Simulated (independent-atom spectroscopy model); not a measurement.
## X-ray reflectivity of Al / CeO₂ / ZnSe / HfN / Si

Model calculation of the specular X-ray reflectivity by Parratt recursion with Névot-Croce roughness and Henke factors; no beam divergence or background; θ is the grazing angle of incidence, not 2θ. Photon energy 6930.3 eV; layers from the top.

| layer | density (g/cm³) | thickness (nm) | roughness of its top (nm) |
| --- | --- | --- | --- |
| Al | 2.58 | 2.2 | 0.43 |
| CeO₂ | 6.84 | 5.51 | 0.25 |
| ZnSe | 5.27 | 43.7 | 0.8 |
| HfN | 12.46 | 7.63 | 0.63 |
| Si | 2.33 | substrate | 0.72 |

| θ (°) | log₁₀ R |
| --- | --- |
| 0.07 | -0.02 |
| 0.09 | -0.02 |
| 0.11 | -0.03 |
| 0.13 | -0.04 |
| 0.15 | -0.04 |
| 0.17 | -0.05 |
| 0.19 | -0.06 |
| 0.21 | -0.07 |
| 0.23 | -0.08 |
| 0.25 | -0.09 |
| 0.27 | -0.10 |
| 0.29 | -0.12 |
| 0.31 | -0.15 |
| 0.33 | -0.19 |
| 0.35 | -0.27 |
| 0.37 | -0.59 |
| 0.39 | -0.56 |
| 0.41 | -0.86 |
| 0.43 | -0.50 |
| 0.45 | -1.61 |
| 0.47 | -0.64 |
| 0.49 | -0.58 |
| 0.51 | -1.41 |
| 0.53 | -1.01 |
| 0.55 | -0.66 |
| 0.57 | -1.00 |
| 0.59 | -2.05 |
| 0.61 | -1.06 |
| 0.63 | -0.97 |
| 0.65 | -1.47 |
| 0.67 | -2.33 |
| 0.69 | -1.46 |
| 0.71 | -1.44 |
| 0.73 | -1.99 |
| 0.75 | -3.52 |
| 0.77 | -2.15 |
| 0.79 | -2.13 |
| 0.81 | -2.68 |
| 0.83 | -3.18 |
| 0.85 | -2.91 |
| 0.87 | -3.46 |
| 0.89 | -3.33 |
| 0.91 | -2.69 |
| 0.93 | -2.69 |
| 0.95 | -3.14 |
| 0.97 | -2.96 |
| 0.99 | -2.55 |
| 1.01 | -2.53 |
| 1.03 | -2.78 |
| 1.05 | -2.85 |
| 1.07 | -2.61 |
| 1.09 | -2.54 |
| 1.11 | -2.72 |
| 1.13 | -2.96 |
| 1.15 | -2.86 |
| 1.17 | -2.73 |
| 1.19 | -2.82 |
| 1.21 | -3.09 |
| 1.23 | -3.31 |
| 1.25 | -3.19 |

The reflectivity stays below one half from 0.37° on. Away from its ends the grid shows 13 minima deeper than 0.02 in log₁₀ R, and log₁₀ R is -3.2 at 1.25°.
